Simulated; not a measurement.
CaF$_{2}$ (fluorite, Fm-3m), plane-wave PAW LDA: ε∞ = 2.37, cell volume 37.76 Å³. Infrared-active transverse modes:

```
ω_TO (cm⁻¹)  oscillator strength S_xx (e²/amu)
-----------  ---------------------------------
277.9                                   0.2905
```

Question: Compute the static dielectric constant.

Answer: Each mode adds (4.921e7/V) S/ω²: 4.90. So ε0 = 7.27.

Question: What LO frequency does the Lyddane–Sachs–Teller relation give?

Answer: ω_LO = ω_TO √(ε0/ε∞) = 487 cm⁻¹.

The LDA relaxation kept the symmetry of its start; phonons on a q-mesh show no instability.

Potentials: the earlier of the program's two PAW sets. The files were generated under PBE; for other functionals the program regenerates the frozen cores, and for LDA and PBEsol the local potential too.
